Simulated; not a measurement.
CrClO: single run

input.yaml:

```yaml
crystal:
  lattice:
    - [3.74149508, 0.0, 0.0]
    - [0.0, 7.93196925, 0.0]
    - [0.0, 0.0, 3.29251599]
  atoms:
    - { symbol: Cr, position: [0.0, 0.097, 0.5] }
    - { symbol: Cr, position: [0.5, 0.903, 0.0] }
    - { symbol: O, position: [0.0, 0.917, 0.0] }
    - { symbol: O, position: [0.5, 0.083, 0.5] }
    - { symbol: Cl, position: [0.0, 0.305, 0.0] }
    - { symbol: Cl, position: [0.5, 0.695, 0.5] }
  symmetry: { tolerance: 0.0003 }
kpoints:
  mp_grid: { grid: [5, 3, 6], shift: [0, 0, 0] }
magnetization:
  spin_polarized: false
scf:
  occupations: { method: fermi_dirac, width: 0.0721 }
  mixing: { algorithm: msr1, beta: 0.5, ndim: 16 }
  initial_density: { chi_scale: 0.3 }
hamiltonian:
  pseudopotentials: { kind: paw }
  xc: r2scan
basis:
  ecutwfc: 500
output:
  forces: true
  stress: true
  eigenvalues: true
```

The command:

```bash
dft run input.yaml --threads 1 --pin off --max-ram 2560MiB --backend cpu --events-out ev --progress --plain --runs-dir out
```

Origin of the cell: a known structure type with other elements, at an estimated volume, so it need not be a known compound.

Output (shortened):

```
Pseudopotentials: kind: paw
Pseudopotential: Cr, paw, valence charge 14, recommended cutoff 500 eV (meta_gga), Cr.paw
Pseudopotential: O, paw, valence charge 6, recommended cutoff 500 eV (meta_gga), O.paw
Pseudopotential: Cl, paw, valence charge 7, recommended cutoff 500 eV (meta_gga), Cl.paw
Functional definition: r2SCAN
  exchange = r2scan_x(k0 = k0, k1 = k1, a1 = a1)
  correlation = r2scan_c
Crystal: 6 atoms, lattice volume = 97.713 Å³
Basis set: ecut = 500 eV, 2425 PW (Γ), exchange–correlation on 120×240×100 points (64 copies of the dense FFT grid, shifted against one another)
Bands: 33, of which v1, the nominal top of the filled ones, is band 27 counted from 1 (26 counted from 0)
Symmetry: 8 space group operations
[… 11 lines left out …]
Initial density: superposition of atomic densities (chi_scale 0.3, normalization cell, long waves kept whole (reshape's long-wave potential 2.43 eV rms))
Functional: x = r2scan, c = r2scan; τ floored in thin density (d = 2e-4 eV/Å³)
SCF iter   1: F=—  HF=-10216.168180 eV  Δρ=8.06e-1  dr2=1.21e3  dr2_τ=1.71e1  defer=5
SCF iter   2: F=—  HF=-10164.162680 eV  Δρ=5.21e-1  dr2=8.37e2  dr2_τ=1.76e2  defer=28
SCF iter   3: F=—  HF=-10078.144201 eV  Δρ=1.76e-1  dr2=3.15e1  dr2_τ=1.96e0  defer=6
SCF iter   4: F=—  HF=-10073.142522 eV  Δρ=8.82e-2  dr2=8.95e0  dr2_τ=3.65e-1  defer=1
SCF iter   5: F=—  HF=-10072.233785 eV  Δρ=2.78e-2  dr2=8.61e-1  dr2_τ=6.78e-2  defer=3
SCF iter   6: F=—  HF=-10071.995948 eV  Δρ=8.64e-3  dr2=6.94e-2  dr2_τ=3.01e-3
SCF iter   7: F=—  HF=-10072.017959 eV  Δρ=4.22e-3  dr2=4.28e-2  dr2_τ=7.46e-4  defer=2
SCF iter   8: F=—  HF=-10072.016100 eV  Δρ=1.80e-3  dr2=1.04e-2  dr2_τ=1.35e-4
SCF iter   9: F=—  HF=-10072.014939 eV  Δρ=7.07e-4  dr2=2.01e-3  dr2_τ=1.60e-5
SCF iter  10: F=—  HF=-10072.014782 eV  Δρ=4.02e-4  dr2=6.70e-4  dr2_τ=6.89e-6
SCF iter  11: F=—  HF=-10072.014739 eV  Δρ=2.13e-4  dr2=4.06e-5  dr2_τ=1.23e-6
SCF iter  12: F=—  HF=-10072.014735 eV  Δρ=8.64e-5  dr2=1.13e-5  dr2_τ=2.79e-7
SCF iter  13: F=—  HF=-10072.014735 eV  Δρ=2.65e-5  dr2=1.48e-6  dr2_τ=1.67e-8
SCF iter  14: F=-10072.014735 eV  HF=-10072.014735 eV  Δρ=4.84e-6  dr2=2.00e-8  dr2_τ=1.34e-9
SCF 1 converged in 14 iterations: F = -10072.014735 eV  dr2 = 2.00e-8
SCF converged after 14 iterations
Free energy (F): -10072.014735 eV
Harris-Foulkes:  -10072.014735 eV  (|F-HF|=1.05e-8)
Internal energy: -10071.872989 eV  (E = F + TS)
E sigma→0 (E₀):  -10071.943862 eV
Entropy (-TS):   -0.141746 eV (-23.624 meV/atom)
Fermi energy:    6.852064 eV
--- Per-component energies (eV) ---
  E_band       = -747.144322
  E_kinetic    = 1352.384980
  E_local      = -8437.833472  (includes V_loc(G=0)·N_el)
  E_nonlocal   = 309.771269
  E_hartree    = 3701.136430
  E_xc         = -625.823426
  E_vxc        = -873.494645  (∫ρ·V_xc dr)
  E_paw        = -4055.035248  (= ΣΔE_a)
  E_vpaw       = -552.129302  (= ΣTr[D̂ρ^β])
  E_aug_tail   = 0.002685  (compensation charges beyond the density's cutoff)
  E_vtau       = 51.878807  (kinetic-family band-sum trace: ∫τ·v_τ [+ j·A + Jᵃ·Aᵃ] dr)
  E_ewald      = -2315.594856
  E_core_change = -0.881350  (= ΣΔE_core)
  E_smearing   = -0.141746  (= −TS)
  Σ components = -10072.014735   (vs F -10072.014735, Δ=0.00e0)
--- Forces (eV/Å), atoms counted from 1 ---
  atom   1  Cr     0.000000    -0.317907     0.000000
  atom   2  Cr     0.000000     0.317907     0.000000
  atom   3  O      0.000000     0.564539     0.000000
  atom   4  O      0.000000    -0.564539     0.000000
  atom   5  Cl     0.000000    -0.555163     0.000000
  atom   6  Cl     0.000000     0.555163     0.000000
  max |Σ_I F_I| component: 0.00e0 eV/Å
--- Stress (GPa, compression-positive) ---
       -6.417312       0.000000       0.000000
        0.000000      -6.732941       0.000000
        0.000000       0.000000      -7.307622
  P = ⅓ Tr σ = -6.8193 GPa (-68.193 kbar)
```

Caveats: no spin polarisation, so a magnetic state may lie lower; the k mesh is coarse if the cell is a metal.

It ran for 23 s of wall time on 1 CPU thread(s) of a shared host, from the program's own first density.
